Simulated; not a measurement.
**Cu₃Te: what symmetry allows forces and stress to be**

```
CELL_PARAMETERS angstrom
3.99489 -0.06007 0.15072
-0.06007 3.99489 -0.15072
0.15072 -0.15072 4.23169
ATOMIC_POSITIONS crystal
Cu 0.99393 0.49007 0.46988
Cu 0.50993 0.00607 0.46988
Cu 0.48144 0.51856 0.10438
Te 0.01470 0.98530 0.95586
```

The calculation used an electronic-structure code, DFT PBE, scalar-relativistic, plane waves, PAW.

Settings: cutoff 420 eV, Γ-centred mesh 10×10×10 on the computed 4-atom cell, Gaussian smearing of 0.10 eV; no spin polarisation.

This distorted cell has space group Cm, with 2 operations.

Without a calculation: in which directions can each atom feel a force?

A force must be left unchanged by every operation that keeps its atom in place, so it lies in the space that those operations leave fixed. Atoms that the group maps onto each other feel forces of one size.
```json
{"atom": "Cu1", "site symmetry": "1", "operations at the site": "1", "equivalent to atom": "1", "allowed force (Cartesian)": "any direction"}
{"atom": "Cu2", "site symmetry": "1", "operations at the site": "1", "equivalent to atom": "1", "allowed force (Cartesian)": "any direction"}
{"atom": "Cu3", "site symmetry": "m", "operations at the site": "2", "equivalent to atom": "3", "allowed force (Cartesian)": "in the plane normal to (0.71, 0.71, 0.00)"}
{"atom": "Te4", "site symmetry": "m", "operations at the site": "2", "equivalent to atom": "4", "allowed force (Cartesian)": "in the plane normal to (0.71, 0.71, 0.00)"}
```

That leaves 7 independent force components of 12, tied by 2 conditions that the forces sum to zero, so 5 remain. A relaxation in this cell that keeps the symmetry moves the atoms in these directions alone.

And the stress tensor?

It must be invariant under the point group, which leaves 4 independent components: xx = yy. Further linear relations between components hold in this frame.

Do the computed values obey this?

Yes. Forces (eV/Å):
```
Cu1 -0.399 -0.046  0.282
Cu2  0.046  0.399  0.282
Cu3  0.475 -0.475 -0.515
Te4 -0.122  0.122 -0.048
```

Stress (GPa, compression positive, xx yy zz yz xz xy): -2.82 -2.82 -2.51 1.86 -1.86 0.67. The program imposes the same operations on density, forces and stress, so this confirms the analysis and is no independent test of the calculation.

Run time: the PBE single point behind this (4 atoms in its input) needed 2.1 min (wall time) on one thread (processor not recorded). Launch command: `dft run input.yaml --threads 1 --pin off --max-ram 1331MiB --backend cpu --events-out ev --progress --plain --runs-dir out`. The program was a development build.
